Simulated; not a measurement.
NdAs (rock salt, Fm-3m), DFT-r²SCAN with PAW potentials. The conduction-band minimum lies at F, with 3 equivalent valleys. Second derivatives d²E/dk² of the lowest band at one valley (eV·Å²), along Cartesian directions of the rhombohedral antiferromagnetic cell (z lies along the cubic [111], so these are not the cubic axes):

```tsv
direction	d²E/dk²
[100]	33.33
[010]	51.45
[001]	42.49
[110]	26.68
[101]	14.97
[011]	33.76
```

### Question
Find the principal effective masses, the density-of-states mass and the conductivity mass.

### Answer
Off-diagonal terms follow from H_xy = H[110] − (H_xx + H_yy)/2, and m*/mₑ = 7.620 eV·Å² over each eigenvalue: 0.12, 0.13, 1.4. One valley's DOS mass (m₁m₂m₃)^(1/3) = 0.28, conductivity mass 3/(Σ 1/mᵢ) = 0.18 mₑ.

### Question
What effective density of states Nc follows at 300 K for parabolic valleys?

### Answer
Nc = 2.509e19 × 3 × (0.28)^(3/2) ≈ 1.1e19 cm⁻³.

The workflow started from an entry of the Crystallography Open Database (COD). Its standing as an ambient phase is unchecked. The r²SCAN relaxation kept the symmetry of its start, as lowered by the spin order; whether a distortion lowers the energy is not shown. The final state is antiferromagnetic, chosen from 2 collinear starts compared on coarse meshes (ties went to the first, and starts can fall back to one state), not a proven ground state. Caveat: open 4f shells can settle in a state that is not the lowest. Other orbital occupations within this spin state were not tried. No Hubbard U is applied. Point labels and valley counts follow the cell and symmetry of the run, lower than the named group. Spin–orbit coupling is left out wherever it is not named.

Potentials: the later of the program's two PAW sets.

Edges and masses are those of Kohn–Sham bands, whose gap is no quasiparticle gap. This calculation opens a gap of 0.43 eV, whereas real NdAs is a semimetal, so Nc describes the computed bands only.
